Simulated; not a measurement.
Sc2C in space group P4/nmm (No. 129; Sc on 2a, Sc on 2c, C on 2c) at seven volumes, the unnamed program at the r²SCAN+D4 level (PAW), shape and atoms relaxed at each. One row is withheld.

| V (Å³/atom) | P (GPa) |
|---|---|
| 13.208 | 13.05 |
| 13.643 | ? |
| 14.079 | 3.68 |
| 14.514 | 0.00 |
| 14.950 | -3.21 |
| 15.385 | -5.98 |
| 15.821 | -8.36 |

Fit the shown pressures and predict the withheld one.

Third-order Birch–Murnaghan: P = (3/2)B₀(x^(7/2) − x^(5/2))[1 + (3/4)(B′ − 4)(x − 1)] with x = (V₀/V)^(2/3). Least squares on the six rows gives V₀ = 14.512 Å³/atom, B₀ = 114.9 GPa, B′ = 3.97. At V = 13.643, x = 1.0420 and P = 8.02 GPa. The run itself gave 8.01 GPa.

The cell is a constructed one: a structure type filled with these elements; neither database checked (COD, Materials Project) lists it. Whether it is the stable phase at ambient conditions was not checked. The r²SCAN+D4 relaxation kept the symmetry of its start; its stability against distortions is not shown here. No spin polarisation was allowed.

Potentials: the earlier of the program's two PAW sets. The files were generated under PBE; for other functionals the program regenerates the frozen cores, and for LDA and PBEsol the local potential too.
